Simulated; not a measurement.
## (Al,Ga) mixing in the structure of Al₃Ni₂

Computed with DFT r2SCAN, scalar-relativistic, plane waves, PAW. Run with 500 eV cutoff, 10×8×6 k-mesh, Gaussian smearing of 0.10 eV, no spin polarisation.

The relaxed crystal:

```
Al Ni
1.0
    -2.00336    3.46992    0.00000
     0.00000    0.00000    4.86153
     6.01008    3.46992    0.00000
Al Ni
6 4
Direct
  0.00000 0.00000 0.00000
  0.50000 0.00000 0.50000
  0.50000 0.64844 0.16667
  0.00000 0.64844 0.66667
  0.00000 0.35156 0.33333
  0.50000 0.35156 0.83333
  0.50000 0.14621 0.16667
  0.00000 0.14621 0.66667
  0.00000 0.85379 0.33333
  0.50000 0.85379 0.83333
```

Ga takes some of the 6 Al sites (atoms counted from 1 in the order above); cell and atoms are relaxed within the symmetry of each ordered start. The mixing energy is per mixed site over the two end members in this structure and cell, which needn't be the stable phases, so a gain doesn't show that the mixture is stable. These are small ordered cells, not random alloys.

End members: Al3Ni2 at 13.52 Å³/atom and Ga3Ni2 at 13.58 Å³/atom.

(1) Do Al and Ga mix with a gain or a cost in energy here?

(2) How well does Vegard's rule hold for the volume?

## Answers

(1) It depends on the fraction and the order: 3.5 meV/site at x = 0.167 (sites 2), -12.1 meV/site at x = 0.667 (sites 3 4 5 6).

(2) The excess over the straight line is +0.04 % at x = 0.167, -0.46 % at x = 0.667.

Cost: 4 runs of about 53 core-minutes in all, on Arm Neoverse V1 (shared hosts).